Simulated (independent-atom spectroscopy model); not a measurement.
## Photoelectron survey of YbPd

Material: YbPd, density 11.33 g/cm³ (from a cell in the Crystallography Open Database). Simulated survey. Each area is atoms × Dirac-Hartree-Slater cross section × dipole angular factor (unpolarised light) × TPP-2M mean free path, with flat transmission and tabulated elemental binding energies, so there are no chemical shifts. The TPP-2M gap parameter is set to 0, which shortens the paths if the solid is an insulator. At this photon energy non-dipole terms are ignored and TPP-2M is extrapolated. Listed are full shells bound by more than 14 eV, with kinetic energy above 150 eV and area above 1 % of the strongest (a doublet is listed only if both partners pass the cuts on binding and kinetic energy, and then whole if its stronger partner passes 1 %); Auger lines and the 2s levels of N, O and F are left out, and shallow levels are bands in real solids.

Input settings:

```yaml
task: "xps"
elements: ["Yb", "Pd"]
counts: [1, 1]
density: 11.33   # g/cm^3
photon_energy: 9251.7   # eV
source_analyser_angle: 45   # deg
valence_electrons: 18
tpp_gap_parameter: 0.0   # eV
```

Conditions: photon energy 9251.7 eV, 45° between source and analyser.

```
binding energy (eV)  assignment  relative intensity
               24.1    Yb 5p3/2                 3.1
               30.3    Yb 5p1/2                 2.0
               50.9    Pd 4p3/2                 3.5
               52.0       Yb 5s                 2.4
               55.7    Pd 4p1/2                 2.1
               87.1       Pd 4s                 3.5
              182.4    Yb 4d5/2                13.3
              191.2    Yb 4d3/2                 9.9
              335.2    Pd 3d5/2                 4.2
              339.7    Yb 4p3/2                25.0
              340.5    Pd 3d3/2                 3.0
              388.7    Yb 4p1/2                15.2
              480.5       Yb 4s                14.1
              532.3    Pd 3p3/2                21.3
              559.9    Pd 3p1/2                12.3
              671.6       Pd 3s                17.8
             1528.0    Yb 3d5/2                60.5
             1576.0    Yb 3d3/2                44.7
             1950.0    Yb 3p3/2                97.8
             2173.0    Yb 3p1/2                56.9
             2398.0       Yb 3s                45.8
             3173.0    Pd 2p3/2               100.0
             3330.0    Pd 2p1/2                57.0
             3604.0       Pd 2s                66.1
```

Task: How do the shares of the listed intensity compare with the atomic fractions?

Result: Yb: 57.3 % of the intensity, 50.0 % of the atoms; Pd: 42.7 % of the intensity, 50.0 % of the atoms. Subshell cross sections and mean free paths differ from peak to peak.
